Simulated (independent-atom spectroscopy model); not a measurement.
X-ray reflectivity of LiF / MgO

Model calculation of the specular X-ray reflectivity by Parratt recursion with Névot-Croce roughness and Henke factors; no beam divergence or background; θ is the grazing angle of incidence, not 2θ. Photon energy 8047.8 eV; layers from the top.

```
layer  density (g/cm³)  thickness (nm)  roughness of its top (nm)
  LiF             2.37            2.57                       0.51
  MgO             3.58       substrate                       0.42
```

(θ (°), log₁₀ R): (0.100, 0.00), (0.150, 0.00), (0.200, -0.01), (0.250, -0.02), (0.300, -0.79), (0.350, -1.38), (0.400, -1.79), (0.450, -2.14), (0.500, -2.45), (0.550, -2.76), (0.600, -3.05), (0.650, -3.36), (0.700, -3.67), (0.750, -4.01), (0.800, -4.37), (0.850, -4.72), (0.900, -4.91), (0.950, -4.88), (1.000, -4.77), (1.050, -4.66), (1.100, -4.59), (1.150, -4.54), (1.200, -4.52), (1.250, -4.51), (1.300, -4.52), (1.350, -4.54), (1.400, -4.57), (1.450, -4.61), (1.500, -4.66), (1.550, -4.71), (1.600, -4.78), (1.650, -4.85), (1.700, -4.92), (1.750, -5.01), (1.800, -5.10), (1.850, -5.19), (1.900, -5.30), (1.950, -5.41), (2.000, -5.53), (2.050, -5.66), (2.100, -5.80), (2.150, -5.95), (2.200, -6.12), (2.250, -6.30), (2.300, -6.51), (2.350, -6.74), (2.400, -7.01), (2.450, -7.35), (2.500, -7.79), (2.550, -8.44), (2.600, -8.83), (2.650, -8.27), (2.700, -7.91), (2.750, -7.70), (2.800, -7.57), (2.850, -7.49), (2.900, -7.44), (2.950, -7.41), (3.000, -7.40), (3.050, -7.41)

The reflectivity stays below one half from 0.3° on. Away from its ends the grid shows 2 minima deeper than 0.02 in log₁₀ R, and log₁₀ R is -7.4 at 3.05°.
